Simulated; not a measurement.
A film clamped on a beam works by its effective transverse coefficient e₃₁,f, which adds the part that comes from the free strain along the normal.

ZnO serves as the reference. c-oriented films; the sign of axis 3 is chosen so that e₃₃ is positive. Field 50 V/μm.

Methods, by column: e₃₁, e₃₃, C₁₃, C₃₃: r²SCAN, relaxed-ion tensors by finite strain, axis 3 along c; ε₃₃: r²SCAN, linear response at fixed cell.

Model phases, started by placing the elements on a structure type or from a typed cell, with no claim that they are known: 4H-CdS; 6H-ZnO. Runs started from generated or typed cells of the structure named: GaN; ZnO. Spin–orbit coupling is left out unless named.

Model: e₃₁,f = e₃₁ − e₃₃ C₁₃/C₃₃; d₃₃,f = e₃₃/C₃₃; stress = |e₃₁,f| × field; figure = e₃₁,f²/(ε₀ε₃₃) = e₃₁,f²/(0.008854 ε₃₃) in GPa.

```
crystal                    e₃₁ (C/m²)  e₃₃ (C/m²)  C₁₃ (GPa)  C₃₃ (GPa)  ε₃₃ (static)  e₃₁,f (C/m²)  d₃₃,f (pm/V)  film stress (MPa)  harvesting figure (GPa)
-------------------------  ----------  ----------  ---------  ---------  ------------  ------------  ------------  -----------------  -----------------------
4H-CdS                          −0.20        0.39         44         94          9.17        −0.383           4.1                 19                      1.8
6H-ZnO                          −0.54        1.06        108        234          9.36        −1.029           4.5                 51                       13
GaN (wurtzite)                  −0.41        0.74         95        401          10.6             ?             ?                  ?                        ?
LiTaO3 (R3c)                     0.02        1.69         85        285          33.9        −0.484           5.9                 24                     0.78
4H-ZnS                          −0.11        0.15         45        149          8.63             ?             ?                  ?                        ?
ZnO (wurtzite), reference       −0.64        1.27        113        221          9.66        −1.289           5.7                 64                       19
```

Question: Complete the blanks.

Answer: 
- GaN: e₃₁,f = −0.41 − 0.74 × 95/401 = −0.585 C/m²; d₃₃,f = 1000 × 0.74/401 = 1.8 pm/V; film stress: |−0.585| × 50 = 29 MPa; harvesting figure: (−0.585)²/(0.008854 × 10.6) = 3.6 GPa.
- 4H-ZnS: e₃₁,f = −0.11 − 0.15 × 45/149 = −0.155 C/m²; d₃₃,f = 1000 × 0.15/149 = 1.0 pm/V; film stress: |−0.155| × 50 = 7.8 MPa; harvesting figure: (−0.155)²/(0.008854 × 8.63) = 0.31 GPa.

In order of harvesting figure, highest first: ZnO (19 ×/÷ 1.26), 6H-ZnO (13 ×/÷ 1.26), GaN (3.6 ×/÷ 1.27), 4H-CdS (1.8 ×/÷ 1.26), LiTaO3 (0.78 ×/÷ 1.38), 4H-ZnS (0.31 ×/÷ 1.27). The ×/÷ follows from allowances picked for this note (e₃₁ 12 %, e₃₃ 12 %, C₁₃ 5 %, C₃₃ 5 %, ε₃₃ 8 %, 12 % for the model), carried to first order in the logarithm and added in quadrature; ≈ joins neighbours closer than their two factors, as logarithms, added in quadrature. On this figure 0 of 5 candidates do clearly better than the reference.

Single-domain 0 K values; domain walls add much in ferroelectric films. Where several phases of a formula are at hand, those over 0.1 eV/atom above the lowest were not drawn (by r²SCAN where it compared them, else by the largest value; a layered or molecular lowest phase counts only with a dispersion term); other phases could lie lower still. Rows are perfect crystals in the structures named, stable or not; films, defects and interfaces will differ. Rows were sampled with a lean to familiar crystals, related or not, whatever their agreement with measurement; tables with many equal figures were not kept. Limits of the draw: polar uniaxial crystals, |e₃₃| over 0.1 C/m², ε₃₃ under 300; no unfamiliar magnets, and cubic perovskites only if shown or known to be stable. As a rule kept out of such tables: 4f compounds, open-shell compounds run without a Hubbard term, cells found unstable in the tests at hand, cells close to a higher symmetry, and runs set to a pressure or over 12 % in volume from the crystal's fullest run.
